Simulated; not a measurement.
Li2Se:
```
Li2Se
1.0
    0.00000     3.00311     3.00311
    3.00311     0.00000     3.00311
    3.00311     3.00311     0.00000
Li Se
2 1
Direct
  0.25000   0.25000   0.25000
  0.75000   0.75000   0.75000
  0.00000   0.00000   0.00000
```

Cartesian axes are those of the cell as given.

Task: Give the high-frequency dielectric tensor and the Born effective charge tensors of the independent atoms from DFPT, plane-wave PAW PBE.

Result: 
ε∞:
```
4.34  0.00  0.00
0.00  4.34  0.00
0.00  0.00  4.34
```
Z* of atom 1 (Li), rows: field, columns: displacement, in e:
```
0.96  0.00  0.00
0.00  0.96  0.00
0.00  0.00  0.96
```
Z* of atom 3 (Se), rows: field, columns: displacement, in e:
```
-1.92   0.00   0.00
 0.00  -1.92   0.00
 0.00   0.00  -1.92
```

Static charges for comparison (Bader): Li1 +0.86, Se3 -1.72 e. Born charges measure polarisation by displacement and can exceed these by far.

Space group Fm-3m (anti-fluorite). The PBE relaxation kept the symmetry of its start; phonons on a q-mesh show no instability. Scalar-relativistic: spin–orbit coupling is off unless named, which matters more the heavier the elements.

Potentials: the later of the program's two PAW sets.
